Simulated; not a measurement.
With PBEsol in a plane-wave PAW code, Yb in the fcc (Cu type) structure (Fm-3m) relaxes to a = 5.067 Å. Yb has 12 nearest neighbours from 3.58 Å (cuboctahedral).

Electronic character: metallic (no gap). The magnetic state found is non-magnetic (starting moments vanished).

Its a lies over 2 % below tabulated measurements. A change of valence doesn't explain this: the 4f shell stays nearly full (about 13.8 electrons), as in divalent ytterbium.

Symmetry was held in the PBEsol relaxation. The workflow began spin-polarised and lost its moments. The volume lies over 15 % below that of the usual cell of this phase: another minimum, or an error of the functional. The 4f shell is in the valence. No Hubbard U is applied. Scalar-relativistic: spin–orbit coupling is off unless named, which matters more the heavier the elements.

Potentials: the earlier of the program's two PAW sets. The files were generated under PBE; for other functionals the program regenerates the frozen cores, and for LDA and PBEsol the local potential too.
